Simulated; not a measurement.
W (fcc (Cu type), Fm-3m) at seven volumes, LDA (plane waves, PAW), scaled uniformly. One row is withheld.

| V (Å³/atom) | P (GPa) |
|---|---|
| 14.267 | 35.37 |
| 14.738 | 21.95 |
| 15.208 | 10.23 |
| 15.679 | 0.00 |
| 16.149 | -8.76 |
| 16.619 | -16.22 |
| 17.090 | ? |

Problem. Fit the shown pressures and predict the withheld one.

Solution. P = (3/2)B₀(x^(7/2) − x^(5/2))[1 + (3/4)(B′ − 4)(x − 1)] with x = (V₀/V)^(2/3). Least squares on the six rows gives V₀ = 15.682 Å³/atom, B₀ = 313 GPa, B′ = 3.78. At V = 17.090, x = 0.9443 and P = -22.87 GPa. The run itself gave -22.62 GPa.

The workflow started from an entry of the Crystallography Open Database (COD), which files this formula under 6 space groups. It is not the phase usual at ambient conditions (space group No. 229). The cell was relaxed with LDA under the symmetry of its start. At this level the phase is mechanically unstable. The run is not spin-polarised. Scalar-relativistic: spin–orbit coupling is off unless named, which matters more the heavier the elements.

Potentials: the earlier of the program's two PAW sets. The files were generated under PBE; for other functionals the program regenerates the frozen cores, and for LDA and PBEsol the local potential too.
